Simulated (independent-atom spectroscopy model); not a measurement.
## X-ray reflectivity of CuO / Bi₂Se₃ / Zr / Al₂O₃

Calculated: specular X-ray reflectivity by Parratt recursion with Névot-Croce roughness and Henke factors; no beam divergence or background; θ is the grazing angle of incidence, not 2θ. Photon energy 8047.8 eV; layers from the top.

```tsv
layer	density (g/cm³)	thickness (nm)	roughness of its top (nm)
CuO	6.15	2.42	0.22
Bi₂Se₃	6.34	15.2	0.79
Zr	6.24	7.72	0.37
Al₂O₃	3.95	substrate	0.8
```

```tsv
θ (°)	log₁₀ R
0.09	-0.01
0.13	-0.02
0.17	-0.02
0.21	-0.03
0.25	-0.05
0.29	-0.10
0.33	-0.30
0.37	-1.03
0.41	-0.93
0.45	-1.35
0.49	-1.84
0.53	-1.61
0.57	-1.74
0.61	-2.13
0.65	-2.23
0.69	-2.19
0.73	-2.39
0.77	-2.63
0.81	-2.56
0.85	-2.55
0.89	-2.78
0.93	-3.10
0.97	-3.02
1.01	-2.91
1.05	-3.04
1.09	-3.30
1.13	-3.39
1.17	-3.34
1.21	-3.41
1.25	-3.55
1.29	-3.58
1.33	-3.56
1.37	-3.67
1.41	-3.87
1.45	-3.91
1.49	-3.81
1.53	-3.81
1.57	-3.95
1.61	-4.11
1.65	-4.13
1.69	-4.10
1.73	-4.13
1.77	-4.19
1.81	-4.23
1.85	-4.29
1.89	-4.37
1.93	-4.44
1.97	-4.42
2.01	-4.40
2.05	-4.45
2.09	-4.56
2.13	-4.64
2.17	-4.65
2.21	-4.64
2.25	-4.66
2.29	-4.71
2.33	-4.78
2.37	-4.84
2.41	-4.89
2.45	-4.90
```

The reflectivity stays below one half from 0.33° on. Away from its ends the grid shows 9 minima deeper than 0.02 in log₁₀ R, and log₁₀ R is -4.9 at 2.45°.
